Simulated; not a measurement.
SiGe:
```cif
data_Ge2Si2
_chemical_formula_sum 'Si2 Ge2'
_space_group_name_H-M_alt 'Pmma'
_space_group_IT_number 51
_space_group_name_Hall '-P 2a 2a'
_cell_length_a 3.91972
_cell_length_b 3.92555
_cell_length_c 5.53403
_cell_angle_alpha 90.000
_cell_angle_beta 90.000
_cell_angle_gamma 90.000
loop_
_atom_site_label
_atom_site_type_symbol
_atom_site_symmetry_multiplicity
_atom_site_Wyckoff_symbol
_atom_site_fract_x
_atom_site_fract_y
_atom_site_fract_z
_atom_site_occupancy
Si1 Si 2 e 0.25000 0.00000 0.11976 1
Ge1 Ge 2 f 0.25000 0.50000 0.36916 1
```

Relaxed with PBEsol.

Q: Which orbitals make up the states near the band edges at the PBEsol level (PAW)?

A: Top 1 eV of the valence band: Ge 4p 54 %, Si 3p 42 %. Bottom 1 eV of the conduction band: Si 3p 32 %, Ge 4p 28 %, Ge 4s 17 %, Si 3s 9 %, outside the projected shells 13 %. Projections are on Löwdin-orthogonalised atomic valence shells; empty p or d shells of many metals are not among them.

Q: Tabulate the density of states.

A: States/eV per cell of 4 atoms, in 0.25 eV bins, energy from the valence-band maximum.

```tsv
E (eV)	total	Si 3p	Ge 4p	Si 3s
-7.85	0.78	0.16	0.13	0.21
-7.60	1.35	0.32	0.24	0.33
-7.35	2.02	0.53	0.42	0.45
-7.10	1.88	0.51	0.42	0.46
-6.85	1.41	0.37	0.35	0.38
-6.60	1.11	0.29	0.28	0.32
-6.35	0.93	0.25	0.24	0.27
-6.10	0.83	0.23	0.21	0.24
-5.85	0.78	0.22	0.19	0.22
-5.60	0.69	0.20	0.17	0.19
-5.35	0.57	0.17	0.14	0.15
-5.10	0.49	0.16	0.12	0.12
-4.85	0.47	0.17	0.12	0.10
-4.60	0.46	0.19	0.13	0.08
-4.35	1.34	0.64	0.57	0.07
-4.10	2.44	1.11	1.12	0.12
-3.85	2.27	0.99	1.03	0.13
-3.60	1.94	0.87	0.86	0.11
-3.35	2.63	1.28	1.14	0.10
-3.10	2.51	1.24	1.08	0.08
-2.85	2.90	1.41	1.32	0.07
-2.60	2.88	1.42	1.28	0.08
-2.35	2.76	1.37	1.23	0.07
-2.10	2.41	1.16	1.14	0.05
-1.85	2.39	1.08	1.21	0.04
-1.60	2.22	0.94	1.20	0.03
-1.35	1.90	0.76	1.07	0.02
-1.10	1.42	0.55	0.83	0.02
-0.85	0.87	0.37	0.47	0.01
-0.60	0.57	0.24	0.31	0.01
-0.35	0.30	0.12	0.17	0.00
-0.10	0.05	0.02	0.03	0.00
0.15	0.00	0.00	0.00	0.00
0.40	0.09	0.03	0.03	0.00
0.65	0.40	0.12	0.12	0.03
0.90	0.79	0.26	0.22	0.07
1.15	1.23	0.40	0.33	0.14
1.40	1.94	0.63	0.51	0.24
1.65	2.91	0.96	0.77	0.38
1.90	3.02	1.04	0.77	0.41
2.15	2.77	0.95	0.73	0.40
2.40	2.20	0.68	0.66	0.29
2.65	2.04	0.63	0.66	0.22
2.90	1.93	0.61	0.61	0.19
3.15	2.90	1.00	0.99	0.23
3.40	3.72	1.23	1.35	0.25
3.65	3.21	1.05	1.18	0.22
3.90	2.62	0.88	0.94	0.16
4.15	2.43	0.79	0.87	0.13
4.40	2.33	0.74	0.78	0.13
4.65	2.74	0.88	0.87	0.14
4.90	2.53	0.78	0.76	0.14
5.15	2.43	0.74	0.69	0.15
```

The start of the workflow was typed in or built on a structure type; neither database checked (COD, Materials Project) lists it. Its standing as an ambient phase is unchecked. The cell was relaxed with PBEsol under the symmetry of its start; of distortions, only those at the zone centre were tested. Scalar-relativistic: spin–orbit coupling is off unless named, which matters more the heavier the elements.

Potentials: the earlier of the program's two PAW sets. The files were generated under PBE; for other functionals the program regenerates the frozen cores, and for LDA and PBEsol the local potential too.
